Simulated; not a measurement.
## Does relaxation matter for the field gradients of Bi2S3?

Start: a structure deposited in the COD.

```cif
data_Bi2S3
_symmetry_space_group_name_H-M 'Pnma'
_symmetry_Int_Tables_number 62
_cell_length_a 11.3160
_cell_length_b 3.9709
_cell_length_c 11.1780
_cell_angle_alpha 90.000
_cell_angle_beta 90.000
_cell_angle_gamma 90.000
loop_
_atom_site_label
_atom_site_type_symbol
_atom_site_symmetry_multiplicity
_atom_site_Wyckoff_symbol
_atom_site_fract_x
_atom_site_fract_y
_atom_site_fract_z
Bi1 Bi 4 c 0.4834 0.2500 0.3258
Bi5 Bi 4 c 0.3407 0.7500 0.0343
S9 S 4 c 0.2854 0.2500 0.1941
S13 S 4 c 0.5500 0.7500 0.1284
S17 S 4 c 0.3756 0.7500 0.4423
```

One atom of each set is listed.

Level of theory: DFT, PBE, plane waves and PAW, scalar-relativistic, 420 eV cutoff, Γ-centred 3×7×3 k-points, Fermi–Dirac smearing 0.02 eV.

The largest force at the start is 0.24 eV/Å. Relaxing the ions at fixed cell moves them by 0.051 Å at most (atom 2, Bi) and 0.034 Å rms.

| site | moved (Å) | first shell before | first shell after | V_zz before (10²¹ V/m²) | η before |
| --- | --- | --- | --- | --- | --- |
| Bi1 | 0.051 | 3 S at 2.67–2.68 Å; also 3 S at 3.04–3.06 Å | 7 S at 2.70–3.36 Å | -11.23 | 0.80 |
| Bi5 | 0.042 | 7 S at 2.59–3.32 Å | 7 S at 2.63–3.29 Å | -23.8 | 0.05 |
| S9 | 0.023 | 3 Bi at 2.68–2.74 Å | 3 Bi at 2.74–2.75 Å | -2.80 | 0.54 |
| S13 | 0.010 | 5 Bi at 2.59–3.06 Å | 5 Bi at 2.63–3.04 Å | 4.60 | 0.92 |
| S17 | 0.030 | 5 Bi at 2.67–3.32 Å | 5 Bi at 2.70–3.29 Å | -9.47 | 0.22 |

Task: What are V_zz and η after the relaxation?

Result: 

```
site  V_zz after  η after  change of V_zz
 Bi1        7.18     0.89               –
 Bi5      -18.54     0.09           +5.27
  S9       -2.52     0.33           +0.28
 S13       -4.12     0.96               –
 S17       -8.71     0.11           +0.76
```

The largest change of V_zz along a kept axis is on Bi5, from -23.8 to -18.54. In per cent, |V_zz| changes by -22 on Bi, -10 to -8 on S (all sites that start above 0.5, bar those whose gradient vanishes or changes sign or whose main axis turns by over 40°). Where |V_zz| stays above 0.1 and the axes keep their order, η moves most on S9, from 0.54 to 0.33. On Bi1, S13 the largest principal value lies along another axis in the second run, so the two V_zz can't be compared directly.

Spin–orbit coupling is left out, which by the program's warning shifts gradients at and beside heavy atoms such as Bi by some per cent, and by up to a factor of two.

Of two timed runs behind this (inputs of 20 atoms), the shorter took 95 s of wall time and the longer 4.5 min, on 2 threads of Arm Neoverse N1. Launch command: `dft run input.yaml --threads 2 --pin off --max-ram 5120MiB --backend cpu --events-out ev --progress --plain --runs-dir out`. The hosts were shared, and the program was a development build.
